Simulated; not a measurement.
GdBRh₃:
```
CELL_PARAMETERS angstrom
      4.19333     0.00000     0.00000
      0.00000     4.19333     0.00000
      0.00000     0.00000     4.19333
ATOMIC_POSITIONS crystal
  Rh 0.00000 0.50000 0.50000
  Rh 0.50000 0.00000 0.50000
  Rh 0.50000 0.50000 0.00000
  B  0.50000 0.50000 0.50000
  Gd 0.00000 0.00000 0.00000
```
Starting moments (μB, in the order of the atoms Rh Rh Rh B Gd): -0.3 -0.3 -0.3 0.1 7.2.

Relaxed with r²SCAN.

**Question.** Map the valence electron density (e/Å³), cut off at 3 on the plane through (0.000, 0.500, 0.500) spanned by u = [1, 0, 0] and v = [0, 1, 1] in lattice vectors, from r²SCAN (plane waves, PAW).

**Answer.** x is the fraction of u, y of v (the angle between them is 90°; rows are the nearest grid lines); atoms in the plane: Rh at (0.00, 0.00), B at (0.50, 0.00), Gd at (0.00, 0.50).
```
y \ x   0.000  0.0952  0.190  0.286  0.381  0.476  0.524  0.619  0.714  0.810  0.905   1.00
------  -----  ------  -----  -----  -----  -----  -----  -----  -----  -----  -----  -----
1.00     3.00    3.00   2.06  0.635  0.701  0.277  0.277  0.701  0.635   2.06   3.00   3.00
0.933    3.00    3.00   1.17  0.511  0.645  0.651  0.651  0.645  0.511   1.17   3.00   3.00
0.833   0.771   0.540  0.291  0.261  0.343  0.422  0.422  0.343  0.261  0.291  0.540  0.771
0.767   0.237   0.207  0.178  0.193  0.249  0.298  0.298  0.249  0.193  0.178  0.207  0.237
0.700   0.325   0.254  0.171  0.164  0.208  0.241  0.241  0.208  0.164  0.171  0.254  0.325
0.600    3.00    2.97  0.749  0.194  0.142  0.151  0.151  0.142  0.194  0.749   2.97   3.00
0.533    3.00    3.00   1.77  0.270  0.119  0.118  0.118  0.119  0.270   1.77   3.00   3.00
0.467    3.00    3.00   1.77  0.270  0.119  0.118  0.118  0.119  0.270   1.77   3.00   3.00
0.400    3.00    2.97  0.749  0.194  0.142  0.151  0.151  0.142  0.194  0.749   2.97   3.00
0.300   0.325   0.254  0.171  0.164  0.208  0.241  0.241  0.208  0.164  0.171  0.254  0.325
0.233   0.237   0.207  0.178  0.193  0.249  0.298  0.298  0.249  0.193  0.178  0.207  0.237
0.167   0.771   0.540  0.291  0.261  0.343  0.422  0.422  0.343  0.261  0.291  0.540  0.771
0.0667   3.00    3.00   1.17  0.511  0.645  0.651  0.651  0.645  0.511   1.17   3.00   3.00
0.000    3.00    3.00   2.06  0.635  0.701  0.277  0.277  0.701  0.635   2.06   3.00   3.00
```

The density is the valence pseudo-density with augmentation charge, so density and ELF within about 1 Å of a nucleus are not all-electron values.

Space group Pm-3m (cubic perovskite). The workflow started from an entry of the Crystallography Open Database (COD). Whether it is the stable phase at ambient conditions was not checked. The cell was relaxed with r²SCAN under the symmetry of its start; whether a distortion lowers the energy is not shown. Magnetic state: Gd moments parallel from cell to cell, with small opposite moments on Rh; not a proven ground state. The 4f shell is in the valence, and the state reached may lie above the lowest one. Other orbital occupations within this spin state were not tried. No Hubbard U is applied. Scalar-relativistic: spin–orbit coupling is off unless named, which matters more the heavier the elements.

Potentials: the later of the program's two PAW sets.
